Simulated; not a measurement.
Li2O (anti-fluorite, Fm-3m), DFT-PBE with PAW potentials, all energies at zero smearing, with the estimated change up to a 700 eV cutoff added, with one set of potentials and settings (totals compare only within such a set). Cell of 3 atoms (1 O, 2 Li): -979.869 eV.

| element | reference phase | E (eV/atom) |
|---|---|---|
| O | C2/m, 4 atoms in the cell, spin-polarised | -565.0000 |
| Li | Fm-3m, 1 atoms in the cell | -204.6902 |

Formation energy per atom, worked out: (-979.869 − 1×(-565.0000) − 2×(-204.6902))/3 = -1.829 eV/atom (-177 kJ per mol of atoms), at 0 K, without zero-point energy or fitted corrections.

The PBE relaxation kept the symmetry of its start. The volume moved by -18 % from the start of the relaxation. The volume fell by over 15 % from the filed cell, which may lack light atoms or belong to other conditions. The references are the lowest solids computed at this level, not always the standard phases (solids in place of the gases).

Potentials: the later of the program's two PAW sets.
